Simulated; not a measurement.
Values for one crystal, relaxed and computed with DFT-PBE with PAW potentials; other levels are named.

| Property | Value |
|---|---|
| Volume per atom | 10.87 Å³ |
| Electronic character | metallic (no gap) |
| Pressure derivative B′ | 4.7 |
| Bulk modulus (Birch–Murnaghan fit) | 261 GPa |
| Density of states at the Fermi level | 0.51 states/eV per atom (mean over ±0.08 eV) |
| Gap with spin–orbit coupling | none (metallic) |
| Formation energy from the elements (no fitted shifts) | -0.77 eV/atom |

Problem. Pick the material that matches.
A. MgTi3N3O, P4/mmm (Pearson symbol tP8)
B. TaNOF, Pmmm (Ta on 1a, N on 1e, O on 1b, F on 1c)
C. IrPdN2, R-3m (Ir on 3b, Pd on 3a, N on 6c)
D. IrO2, rutile

Solution. D, IrO2, rutile

Space group P4_2/mnm (rutile). The PBE relaxation kept the symmetry of its start. No spin polarisation was allowed. The references are the lowest solids computed at this level, not always the standard phases (solids in place of the gases). Spin–orbit coupling is left out wherever it is not named.

Potentials: the earlier of the program's two PAW sets.
